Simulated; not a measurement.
CsH:
```xyz
2
Lattice="0.0000 3.2167 3.2167 3.2167 0.0000 3.2167 3.2167 3.2167 0.0000" Properties=species:S:1:pos:R:3 pbc="T T T"
Cs     0.0000     0.0000     0.0000
H      3.2167     3.2167     3.2167
```

Relaxed with PBE. Special points in fractions of this cell's reciprocal vectors: Γ (0.000, 0.000, 0.000); X (0.500, 0.000, 0.500); U (0.625, 0.250, 0.625); K (0.375, 0.375, 0.750); L (0.500, 0.500, 0.500); W (0.500, 0.250, 0.750).

Task: List the band energies nearest the valence-band maximum at these points for PBE in a plane-wave PAW code.

Result: In eV from the valence-band maximum; about four levels below and three above (degenerate sets whole), none deeper than 8.9 eV; points with the same levels are listed once.

| k | below | above |
|---|---|---|
| Γ | -7.90 -7.90 -7.90 -1.63 | 5.24 5.24 5.24 |
| X | -8.55 -8.15 -8.15 -1.07 | 3.26 5.60 7.87 |
| U | -8.44 -8.33 -8.09 -0.70 | 3.52 4.86 6.24 |
| L | -8.66 -7.99 -7.99 0.00 | 2.36 4.80 4.80 |
| W | -8.36 -8.36 -8.19 -0.67 | 4.23 4.23 5.20 |

Space group Fm-3m (rock salt). The workflow started from a Materials Project entry (that database holds measured and hypothetical structures alike); the Crystallography Open Database files this formula in space group No. 225, but the cells were not matched. Whether it is the stable phase at ambient conditions was not checked. Symmetry was held in the PBE relaxation; whether a distortion lowers the energy is not shown. Spin–orbit coupling is left out wherever it is not named.

Potentials: the later of the program's two PAW sets.
